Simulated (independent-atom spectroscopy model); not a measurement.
Calculated: angle-resolved photoelectron peak ratio of a uniform film on a substrate, with effective attenuation lengths from TPP-2M inelastic mean free paths (nominal band gaps) corrected for elastic scattering by the single-scattering albedo, Dirac-Hartree-Slater cross sections, magic-angle geometry in the dipole approximation. Angles are from the surface normal. Film Zr (6.41 g/cm³) on InP (4.81 g/cm³), photon energy 1486.7 eV, peaks Zr 3p3/2 (film) and In 3d5/2 (substrate).

Attenuation lengths: 1.97 nm for the film peak in the film, 1.80 nm for the substrate peak in the film and 1.98 nm in the substrate.

Question: The model is R = R∞·[1 − exp(−d/(L_f cos θ))]/exp(−d/(L_s cos θ)), with L_f and L_s the lengths of the film and substrate peaks in the film, and R∞ = 0.8315 the ratio of the two bulk signals. How thick is the film?

| emission angle (°) | film/substrate ratio |
| --- | --- |
| 0 | 4.23 |
| 10 | 4.38 |
| 20 | 4.87 |
| 30 | 5.92 |
| 40 | 8.09 |
| 45 | 10.1 |
| 50 | 13.4 |
| 55 | 19.3 |

Answer: d = 3.3 nm. At normal emission 1 − exp(−d/L_f) = 0.813 and exp(−d/L_s) = 0.160, which gives R ≈ 4.23.
